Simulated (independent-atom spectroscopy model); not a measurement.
## X-ray fluorescence of K₂NaInP₂

Material: K₂NaInP₂, density 2.813 g/cm³ (from a cell in the Crystallography Open Database). Calculated with the Sherman equation for a thick sample under monochromatic light: primary fluorescence only, ideal detector. Only a fixed set of main lines is modelled (Kα, Kβ; from Sc Lℓ, Lη, Lα, Lβ1-4,6,15, Lγ1-3; from Gd Mα and Mβ, which are rough), and Siegbahn partners within 80 eV are merged at their weighted mean. Lines under 1 keV or 0.3 % are left out.

Conditions: 59.54 keV photons, incidence 90°, take-off 30° from the surface.

```
energy (keV)  assignment  relative intensity  depth (μm)
      24.002      In Kα2                52.3         190
      24.210      In Kα1               100.0         200
      27.263    In Kβ1,3                36.3         260
      27.863      In Kβ2                 7.0         270
```

The depth is the 1/e sampling depth of each line in this geometry.

No peak is listed for K, Na, P: its lines are not excited, lie outside the range or fall under the cut.
